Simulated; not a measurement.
With DFT-r²SCAN with PAW potentials, Cs in the fcc (Cu type) structure (Fm-3m) relaxes to a = 7.912 Å. Cs has 12 nearest neighbours from 5.59 Å (cuboctahedral).

Electronic character: metallic (no gap).

The first step of the workflow began from a Materials Project structure, measured or hypothetical; the Crystallography Open Database files this formula in space group No. 225, but the cells were not matched. It is not the phase usual at ambient conditions (space group No. 229). The cell was relaxed with r²SCAN under the symmetry of its start; whether a distortion lowers the energy is not shown. Scalar-relativistic: spin–orbit coupling is off unless named, which matters more the heavier the elements.

Potentials: the later of the program's two PAW sets.
